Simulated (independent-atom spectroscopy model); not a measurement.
Calculated by the mixture rule from the Elam, Ravel and Sieber tables (narrow beam).

Q: What fraction of a narrow beam of 34.7 keV photons passes 0.16 mm of ThB₁₂ (density 5.473 g/cm³)?

A: The formula mass is 361.7 g/mol (xraylib weights).

| element | atoms | mass fraction | μ/ρ (cm²/g) | product |
| --- | --- | --- | --- | --- |
| Th | 1 | 0.6414 | 26.80 | 17.19 |
| B | 12 | 0.3586 | 0.1906 | 0.06835 |

The sum is μ/ρ = 17.26 cm²/g, so μ = 94.45 cm⁻¹ and the transmission is exp(−μt) = 0.221.
